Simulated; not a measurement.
In DFT-PBEsol with PAW potentials, ZnS in the trigonal phase (R3m; Pearson symbol hR6) relaxes to a = 3.784 Å, c = 27.900 Å. Zn on 3a has 4 nearest neighbours from 2.32 Å (tetrahedral); Zn on 3a has 4 nearest neighbours from 2.32 Å (tetrahedral); Zn on 3a has 4 nearest neighbours from 2.32 Å (tetrahedral); S on 3a has 4 nearest neighbours from 2.32 Å (tetrahedral). Its formation energy from the elements is -820 meV/atom, with no fitted shifts.

It is gapped at this level: 2.13 eV (direct). The valence maximum lies at Γ and the conduction minimum at Γ. HSE06 on the same cell gives 3.51 eV. The electron mass is 0.16, 0.18, 0.18 mₑ (principal values).

The bulk modulus is 78.6 GPa. Perturbation theory gives ε∞ = 6.02 (xx = yy), 6.10 (zz). Born charges are Zn +1.92 to +1.94, S -1.93 e.

The workflow started from a Materials Project entry (that database holds measured and hypothetical structures alike); the Crystallography Open Database files this formula in space group No. 160, but the cells were not matched. It is not the phase usual at ambient conditions (space group No. 186, 216). The PBEsol relaxation kept the symmetry of its start; its stability against distortions is not shown here. The references are the lowest solids computed at this level, not always the standard phases.

Potentials: the later of the program's two PAW sets.
